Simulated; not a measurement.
Sb$_{2}$S$_{3}$:
```
CELL_PARAMETERS angstrom
     11.52795     0.00000     0.00000
      0.00000     3.83929     0.00000
      0.00000     0.00000    11.24833
ATOMIC_POSITIONS crystal
  Sb 0.46974 0.25000 0.32646
  Sb 0.03026 0.75000 0.82646
  Sb 0.96974 0.25000 0.17354
  Sb 0.53026 0.75000 0.67354
  Sb 0.35347 0.75000 0.03454
  Sb 0.14653 0.25000 0.53454
  Sb 0.85347 0.75000 0.46546
  Sb 0.64653 0.25000 0.96546
  S  0.29627 0.25000 0.19005
  S  0.20373 0.75000 0.69005
  S  0.79627 0.25000 0.30995
  S  0.70373 0.75000 0.80995
  S  0.54932 0.75000 0.12185
  S  0.95068 0.25000 0.62185
  S  0.04932 0.75000 0.37815
  S  0.45068 0.25000 0.87815
  S  0.37599 0.75000 0.43882
  S  0.12401 0.25000 0.93882
  S  0.87599 0.75000 0.06118
  S  0.62401 0.25000 0.56118
```

Relaxed with r²SCAN+D4. Special points in fractions of this cell's reciprocal vectors: Γ (0.000, 0.000, 0.000); X (0.500, 0.000, 0.000); S (0.500, 0.500, 0.000); Y (0.000, 0.500, 0.000); Z (0.000, 0.000, 0.500); U (0.500, 0.000, 0.500); R (0.500, 0.500, 0.500); T (0.000, 0.500, 0.500).

Task: List the band energies nearest the valence-band maximum at these points for r²SCAN+D4 (plane waves, PAW).

Result: In eV from the valence-band maximum; about four levels below and three above (degenerate sets whole), none deeper than 8.9 eV; points with the same levels are listed once.

```json
[
 {"k": "Γ", "below": "-0.27 -0.25 -0.17 0.00", "above": "1.67 1.74 1.81"},
 {"k": "X", "below": "-0.22 -0.22 -0.07 -0.07", "above": "1.74 1.74 2.01 2.01"},
 {"k": "S", "below": "-0.51 -0.51 -0.51 -0.51", "above": "2.49 2.49 2.49 2.49"},
 {"k": "Y", "below": "-0.71 -0.71 -0.29 -0.29", "above": "2.42 2.42 2.51 2.51"},
 {"k": "Z", "below": "-0.27 -0.27 -0.12 -0.12", "above": "1.51 1.51 2.36 2.36"},
 {"k": "U", "below": "-0.37 -0.37 -0.32 -0.32", "above": "1.54 1.54 2.33 2.33"},
 {"k": "R", "below": "-0.85 -0.85 -0.85 -0.85", "above": "2.32 2.32 2.32 2.32"},
 {"k": "T", "below": "-0.85 -0.85 -0.57 -0.57", "above": "2.12 2.12 2.36 2.36"}
]
```

Space group Pnma. The cell was relaxed with r²SCAN+D4 under the symmetry of its start. Spin–orbit coupling is left out wherever it is not named.

Potentials: the later of the program's two PAW sets.
